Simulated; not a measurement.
## How far is this In4Ru from the hull?

Computed with DFT PBE, scalar-relativistic, plane waves, PAW. Settings: cutoff 420 eV, Γ-centred meshes spaced at most about 0.3 Å⁻¹, and about 0.25 Å⁻¹ or finer for metals (2π included), Gaussian smearing. No spin polarisation.

The zero of energy is the elements' standard structures at the same level; no fitted shifts are applied.

All energies are static (0 K, no zero-point motion).

The competitors are the elements and 2 reference phases of this chemical system (from databases or known types: In3Ru, InRu), relaxed at the same level; other known phases may be missing.

The candidate was reached from: SnI4 type (P-43m).

```cif
data_structure
_symmetry_space_group_name_H-M 'P-43m'
_symmetry_Int_Tables_number 215
_cell_length_a 5.1809
_cell_length_b 5.1809
_cell_length_c 5.1809
_cell_angle_alpha 90.000
_cell_angle_beta 90.000
_cell_angle_gamma 90.000
_cell_volume 139.07
loop_
_atom_site_label
_atom_site_type_symbol
_atom_site_symmetry_multiplicity
_atom_site_Wyckoff_symbol
_atom_site_fract_x
_atom_site_fract_y
_atom_site_fract_z
_atom_site_occupancy
In1 In 4 e 0.28633 0.28633 0.28633 1
Ru1 Ru 1 a 0.00000 0.00000 0.00000 1
```

The lowest competing mixture at this composition:

```tsv
phase	space group	source	share of atoms	ΔE_f (eV/atom)
In	-	element	0.2000	-0.0017
In3Ru	P4_2/mnm (No. 136)	Materials Project	0.8000	-0.141
```

The lowest database cell of In (-0.0017) lies slightly below the reference, hence the non-zero entry.

Task: What are the hull's energy here, the candidate's formation energy and its margin?

Result: The hull lies at -0.113 eV/atom, the weighted sum of the last column. The candidate has 0.492 eV/atom, which is 0.60 eV/atom above it. The candidate matches no cell in the subsets of the Crystallography Open Database and the Materials Project at hand. The margin is far too high for a likely synthesis.
